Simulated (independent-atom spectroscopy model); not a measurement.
## RbCu₄S₃: electron backscattering and penetration

Material: RbCu₄S₃, density 5.075 g/cm³ (from a DFT-relaxed cell). Simulated by single-scattering Monte Carlo in a thick homogeneous target (6000 tracks per energy, so values carry statistical noise): Dirac partial-wave elastic cross sections of free atoms and continuous slowing down by the Joy-Luo formula, without straggling or secondary electrons. Tracks are followed down to 3 % of the beam energy or 100 eV, whichever is larger.

Input settings:

```yaml
task: "sem"
elements: ["Rb", "Cu", "S"]
counts: [1, 4, 3]
density: 5.075   # g/cm^3
beam_energy: [10, 15, 25]   # keV
tilt: 30   # deg
```

Beam tilt 30° from the normal.

```tsv
beam (keV)	backscatter coefficient	mean exit energy / beam energy	depth holding 99 % of tracks (nm)	median deposition depth (nm)	radius holding 90 % of exits (nm)
10	0.33	0.70	540	160	330
15	0.34	0.70	1100	330	630
25	0.33	0.71	2500	780	1500
```

Run: 1.4 s of CPU time on 1 thread of Intel(R) Xeon(R) Processor @ 2.60GHz (shared host), peak memory 0.87 GiB.
